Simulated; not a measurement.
MgSe:
```
CELL_PARAMETERS angstrom
      0.00000     2.73611     2.73611
      2.73611     0.00000     2.73611
      2.73611     2.73611     0.00000
ATOMIC_POSITIONS crystal
  Se 0.00000 0.00000 0.00000
  Mg 0.50000 0.50000 0.50000
```

Relaxed with r²SCAN. Independent-particle spectrum: no excitons, no local fields, no scissors shift; 0.1 eV broadening; ε₁ of the summed bands alone.

Q: Tabulate the dielectric function from the unnamed program at the r²SCAN level (PAW).

A: 

| E (eV) | ε₁ xx | ε₂ xx |
|---|---|---|
| 0.0 | 5.93 | 0.00 |
| 0.5 | 5.96 | 0.00 |
| 1.0 | 6.05 | 0.00 |
| 1.5 | 6.22 | 0.00 |
| 2.0 | 6.49 | 0.00 |
| 2.5 | 6.89 | 0.00 |
| 3.0 | 7.50 | 0.00 |
| 3.5 | 8.68 | 0.22 |
| 4.0 | 9.88 | 0.72 |
| 4.5 | 12.21 | 2.75 |
| 5.0 | 14.52 | 5.90 |
| 5.5 | 10.80 | 13.25 |
| 6.0 | 3.36 | 19.55 |
| 6.5 | -0.86 | 9.18 |
| 7.0 | 2.16 | 8.67 |
| 7.5 | -1.02 | 10.76 |
| 8.0 | -3.48 | 8.57 |
| 8.5 | -4.62 | 6.39 |
| 9.0 | -3.70 | 4.16 |
| 9.5 | -3.09 | 3.28 |
| 10.0 | -2.65 | 2.62 |
| 10.5 | -2.36 | 2.34 |
| 11.0 | -2.28 | 1.90 |
| 11.5 | -1.93 | 1.42 |
| 12.0 | -1.62 | 1.27 |

Q: From ε at 3.7 eV (xx: 9.06 + 0.49i), find n, k, the normal reflectivity and the absorption coefficient.

A: n = 3.01, k = 0.081, R = 25 %, α = 2kE/ħc = 30000 cm⁻¹.

With all bands, ε∞ without local fields is 5.97.

Space group Fm-3m (rock salt). The cell was relaxed with r²SCAN under the symmetry of its start. Spin–orbit coupling is left out wherever it is not named.

Potentials: the later of the program's two PAW sets.
